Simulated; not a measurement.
A distorted cell of P (space group R-3m):

```yaml
crystal:
  lattice:
    - [3.42805, 1.97918, 5.82947]
    - [-1.71402, 0.98959, 2.91473]
    - [0.00000, -1.97918, 2.91473]
  atoms:
    - { symbol: P, position: [0.11687, 0.30181, 0.16568] }
    - { symbol: P, position: [0.61687, 0.16568, 0.30181] }
    - { symbol: P, position: [0.38313, 0.69819, 0.83432] }
    - { symbol: P, position: [0.88313, 0.83432, 0.69819] }
```

Computed with LDA (plane waves to 420 eV, PAW, scalar-relativistic). k mesh 8×16×16 (Γ-centred), Fermi-Dirac smearing 0.05 eV. Stress and pressure are positive under compression. With partly filled bands, energies and forces of such displacements shift with the k mesh and the smearing. P was relaxed with its symmetry unable to fall. This structure of P comes from the Materials Project and wasn't matched to a measured cell, so whether it has been observed is unchecked; the measured ambient cells at hand have space group No. 13 or 64.

What forces act on the atoms (eV/Å, Cartesian)?


```
atom      Fx      Fy      Fz
----  ------  ------  ------
P1     0.325  -0.919  -0.305
P2    -0.633   0.741  -0.305
P3    -0.325   0.919   0.305
P4     0.633  -0.741   0.305
```

What is the stress tensor (GPa)?


```
    1.1      1.1      3.1
    1.1     -0.1      1.8
    3.1      1.8      2.0
```
The pressure, a third of the trace, is 1.0 GPa.

(For displaced atoms, the force is minus the slope of the energy, and its curvature is a force constant, which sets phonon frequencies.)
